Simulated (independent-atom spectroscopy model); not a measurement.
Calculated for a thin film: kinematic factor at the mean atomic weight, Rutherford cross section in the laboratory frame with L'Ecuyer screening, area = atoms × cross section. Energy loss, isotope splitting and nuclear resonances are left out, resolution is ideal, and atoms about as light as the ion give no peak. Conditions: 3 MeV ⁷Li ions, scattering angle 160°.

**Question.** Which composition gives this spectrum?

| energy (keV) | relative intensity |
| --- | --- |
| 1886 | 15.1 |
| 2028 | 100.0 |
| 2528 | 88.6 |

In this model the signal per atom, relative to the largest, is 0.170 for the peak at 1886, 0.226 for the peak at 2028, 1.00 for the peak at 2528.

A. Tb₂GaCo₂
B. TbGaCo
C. Tb₂Ga₃Co₁₄
D. TbGa₅Co

**Answer.** D. Assignments: 1886 Co, 2028 Ga, 2528 Tb. Intensity over signal per atom gives Co 15.1/0.170 ≈ 89, Ga 100.0/0.226 ≈ 440, Tb 88.6/1.00 ≈ 89, in the ratio 1 : 5 : 1.
